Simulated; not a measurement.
# Is this SnCl stable against decomposition?

Method: DFT PBE, scalar-relativistic, plane waves, PAW. All cells share a 420 eV cutoff and Γ-centred k meshes spaced at most about 0.3 Å⁻¹ (about 0.25 or finer for metals, 2π included). No spin polarisation.

Formation energies are uncorrected and refer to the elements' standard structures at the same level (Cl₂ as a molecule). The references include grey tin.

All energies are static (0 K, no zero-point motion). No dispersion correction is applied, so the spacing and binding between layers, chains or molecules are poorly described (SnCl2 Pnma). In SnCl R-3m an odd number of electrons in the primitive cell allows no gap without spin; a larger cell or a magnetic state could open one.

The competitors are the elements and 2 reference phases of this chemical system (from databases or known types: SnCl2, SnCl4), relaxed at the same level; other known phases may be missing.

The candidate was reached from: GeTe type (R3m), changed on relaxing.

```
Sn Cl
1.0
     1.74949    1.01007    4.77591
    -1.74949    1.01007    4.77591
     0.00000   -2.02014    4.77591
Sn Cl
1 1
Direct
  0.50000 0.50000 0.50000
  0.00000 0.00000 0.00000
```

The lowest competing mixture at this composition:

| phase | space group | source | share of atoms | ΔE_f (eV/atom) |
| --- | --- | --- | --- | --- |
| Sn | - | element | 0.2500 | 0.000 |
| SnCl2 | Pnma (No. 62) | Materials Project | 0.7500 | -1.047 |

Q: What are the hull's energy here, the candidate's formation energy and its margin?

A: The hull lies at -0.785 eV/atom, the weighted sum of the last column. The candidate has -0.508 eV/atom, which is 0.28 eV/atom above it. The candidate matches no cell in the subsets of the Crystallography Open Database and the Materials Project at hand. A phase this far over the hull is unlikely to be made.
